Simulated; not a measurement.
GdTl3:
```xyz
8
Lattice="0.0000 4.7502 4.7502 4.7502 0.0000 4.7502 4.7502 4.7502 0.0000" Properties=species:S:1:pos:R:3 pbc="T T T"
Gd     0.0000     0.0000     0.0000
Tl     0.0000     2.3751     2.3751
Tl     2.3751     0.0000     2.3751
Tl     2.3751     2.3751     0.0000
Gd     4.7502     4.7502     4.7502
Tl     4.7502     2.3751     2.3751
Tl     2.3751     4.7502     2.3751
Tl     2.3751     2.3751     4.7502
```
The run started spin-polarised and ended antiferromagnetic, with the moments of the cell's two Gd atoms antiparallel.

Relaxed with r²SCAN. Special points in fractions of this cell's reciprocal vectors: Γ (0.000, 0.000, 0.000); X (0.500, 0.000, 0.500); U (0.625, 0.250, 0.625); K (0.375, 0.375, 0.750); L (0.500, 0.500, 0.500); W (0.500, 0.250, 0.750).

Task: List the band energies nearest the Fermi level at these points for the unnamed program at the r²SCAN level (PAW).

Result: In eV from the Fermi level; about four levels below and three above (degenerate sets whole), none deeper than 8.9 eV; points with the same levels are listed once.

```
k                                  below                above
---  -----------------------------------  -------------------
Γ ↑  -2.18 -2.18 -2.18 -1.31 -1.31 -1.31       1.03 1.03 1.03
X ↑        -1.25 -1.25 -0.73 -0.11 -0.11  0.98 0.98 1.07 1.07
U ↑              -1.08 -0.45 -0.33 -0.14       0.27 0.32 1.02
L ↑              -0.90 -0.90 -0.64 -0.64       0.95 1.01 1.01
W ↑              -2.08 -1.98 -0.99 -0.55  0.15 0.15 0.44 0.44
```

Space group Pm-3m (Cu3Au type). The workflow started from a Materials Project entry (that database holds measured and hypothetical structures alike); the Crystallography Open Database files this formula in space group No. 221, but the cells were not matched. Whether it is the stable phase at ambient conditions was not checked. The cell was relaxed with r²SCAN under the symmetry of its start, as lowered by the spin order; whether a distortion lowers the energy is not shown. Spin order of the final state: antiferromagnetic, chosen from 4 collinear starts compared on coarse meshes (ties went to the first, and starts can fall back to one state), not a proven ground state. The 4f shell is in the valence, and the state reached may lie above the lowest one. Other orbital occupations within this spin state were not tried. No Hubbard U is applied. Point labels and valley counts follow the cell and symmetry of the run, lower than the named group. Scalar-relativistic: spin–orbit coupling is off unless named, which matters more the heavier the elements.

Potentials: the later of the program's two PAW sets.
